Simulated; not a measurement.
**Pa3Mn (antiAuCu3 structure)**

The computed numbers are results of PBEsol, scalar-relativistic (collinear spin) in a plane-wave PAW code at 420 eV, Γ-centred 8×8×8 mesh, 0.05 eV Gaussian smearing; PAW files: the program's generated set soft_2.

```
CELL_PARAMETERS angstrom
4.40841 0.00000 0.00000
0.00000 4.40841 0.00000
0.00000 0.00000 4.40841
ATOMIC_POSITIONS crystal
Pa 0.00000 0.50000 0.50000
Pa 0.50000 0.50000 0.00000
Pa 0.50000 0.00000 0.50000
Mn 0.00000 0.00000 0.00000
```

The cell came from substitution into a structure type; no database entry of this phase was matched, which doesn't show that none exists.

Magnetic state: ferromagnetic, site spin moments Mn 3.15 μB.

The cell is relaxed to zero pressure at this level.

The cell has space group Pm-3m (read at 0.01 Å). In it the stress is -0.07, -0.07, -0.07, 0.00, 0.00, 0.00 GPa and the largest force component 0.000 eV/Å. Each change below starts from this cell, without further relaxation. Stress is in GPa, positive in compression, in the order xx, yy, zz, yz, xz, xy; energies are counted from the cell above and are free energies with the smearing's entropy, which match forces and stress in a metal.

Task: One atom was moved along a Cartesian axis, and these forces appeared. Which atom, and about how far?
```tsv
atom	Fx (eV/Å)	Fy	Fz
Pa1	0.000	0.000	-0.371
Pa2	0.000	0.000	0.388
Pa3	0.000	0.000	-0.238
Mn4	0.000	0.000	0.220
```

Result: Atom 1 (Pa) is moved by 0.12 Å along z; the energy changes by 22.3 meV per cell.

Task: A single strain component, atoms carried along, gave the stress -0.03, -0.14, -0.03, 0.00, -0.78, 0.00. Which component, and about how large?

Result: An engineering strain of 2 % in xz; the energy changes by 4.2 meV per cell.

No spin–orbit coupling, a notable omission for heavy elements. The run wasn't fully tested for a lower electronic state. Site moments are of spin, integrated over atomic spheres.

Cost: 3 timed runs behind this (inputs of 4 atoms) took 29 to 49 s of wall time each, on 4 threads (processor not recorded). The program was a development build.
